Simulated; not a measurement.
**PaS (zincblende structure)**

The computed numbers are results of PBEsol, scalar-relativistic (collinear spin) in a plane-wave PAW code at 420 eV, Γ-centred 10×10×10 mesh, 0.05 eV Gaussian smearing; PAW files: the program's generated set soft_2.

```
Pa S
1.0
     0.00000    3.03816    3.03816
     3.03816    0.00000    3.03816
     3.03816    3.03816    0.00000
Pa S
1 1
Cartesian
  0.0000 0.0000 0.0000
  1.5191 1.5191 1.5191
```

This is a trial structure: such lanthanide and actinide compounds mostly take the rock-salt structure.

Magnetic state: ferromagnetic, site spin moments Pa 0.65 μB.

The run above is the reference. The same cell was run again with other input settings; several of them aren't fit for production, so the rows show the settings' effect and aren't properties of the material.

```tsv
keys changed	outcome	ΔE (meV/atom)	P (GPa)	gap on the mesh (eV)	cell moment (μB)	largest force component (eV/Å)	SCF iterations	rough core-seconds	new warnings
none (reference)	converged	0.0	0.0	metal	1.08	0.000	–	–	–
scf.initial_density.chi_scale: 0.3	converged	0.0	0.0	metal	1.08	0.000	12	24	–
crystal.symmetry: {"detect": false}	converged	0.0	0.0	metal	1.08	0.000	11	230	–
```

ΔE is the energy with the smearing extrapolated to zero. It is left out where the change alters the Hamiltonian or the spin treatment. The varied runs start from atomic densities (corrected by the program's trained start where that serves), with the default search for lower states unless a row changes it, while the reference went on from a saved state, so a magnet may end in another state whatever the setting.

Task: What happens with these changes: scf.occupations.width: 0.05 → null; scf.occupations.method: "gaussian" → "tetrahedron_uncorrected"; accuracy: "low"?

Result: outcome converged, ΔE (meV/atom) 1.7, P (GPa) 0.0, gap on the mesh (eV) metal, cell moment (μB) 1.00, largest force component (eV/Å) 0.000, SCF iterations 28, rough core-seconds 40, new warnings band table not solved further.

Task: What happens with these changes: basis.ecutwfc: 420 → "350 eV"?

Result: outcome converged, ΔE (meV/atom) 2.9, P (GPa) 0.0, gap on the mesh (eV) metal, cell moment (μB) 1.08, largest force component (eV/Å) 0.000, SCF iterations 10, rough core-seconds 22, new warnings cutoff below recommended.

1 further run (cut off, refused for memory, with changed atoms or starts, or in doubt) is left out.

Of the reference: Spin–orbit coupling, which matters for such heavy elements, is left out. The run wasn't fully tested for a lower electronic state. Site moments are of spin, integrated over atomic spheres. Only parallel moments were tried, so the real magnetic order may be another.

Hardware used for the timed runs behind this: 4 threads of Arm Neoverse N1. The hosts were shared, and the program was a development build.
